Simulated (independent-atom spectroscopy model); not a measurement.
Model calculation of the specular X-ray reflectivity by Parratt recursion with Névot-Croce roughness and Henke factors; no beam divergence or background; θ is the grazing angle of incidence, not 2θ. Photon energy 6930.3 eV (λ = 1.7890 Å).

Q: A film of BN lies on Si (density 2.33 g/cm³, roughness 0.81 nm). What thickness, density and surface roughness give this curve?

```tsv
θ (°)	log₁₀ R
0.1	0.00
0.15	0.00
0.2	-0.01
0.25	-0.18
0.3	-1.05
0.35	-1.52
0.4	-2.48
0.45	-2.38
0.5	-2.26
0.55	-2.56
0.6	-3.17
0.65	-3.19
0.7	-2.99
0.75	-3.13
0.8	-3.56
0.85	-3.82
0.9	-3.59
0.95	-3.58
1	-3.85
1.05	-4.22
1.1	-4.13
1.15	-4.01
1.2	-4.13
1.25	-4.44
1.3	-4.57
1.35	-4.43
1.4	-4.43
1.45	-4.63
1.5	-4.87
1.55	-4.84
1.6	-4.77
1.65	-4.86
1.7	-5.06
1.75	-5.17
1.8	-5.12
1.85	-5.12
1.9	-5.26
1.95	-5.41
2	-5.43
2.05	-5.42
2.1	-5.48
2.15	-5.61
2.2	-5.70
2.25	-5.71
2.3	-5.73
2.35	-5.82
2.4	-5.93
2.45	-5.97
2.5	-5.99
2.55	-6.05
```

A: The curve was made with thickness 22.4 nm, density 1.81 g/cm³ and roughness 0.39 nm. In a fit the fringe spacing fixes the thickness, the fringe contrast the density (the film is lighter than the substrate, whose critical angle can dominate), and the decay at high angle the roughness. Three successive clear minima on this grid, from 1.3° to 1.75°, give λ/(2Δsin θ) ≈ 23 nm without a refraction correction.
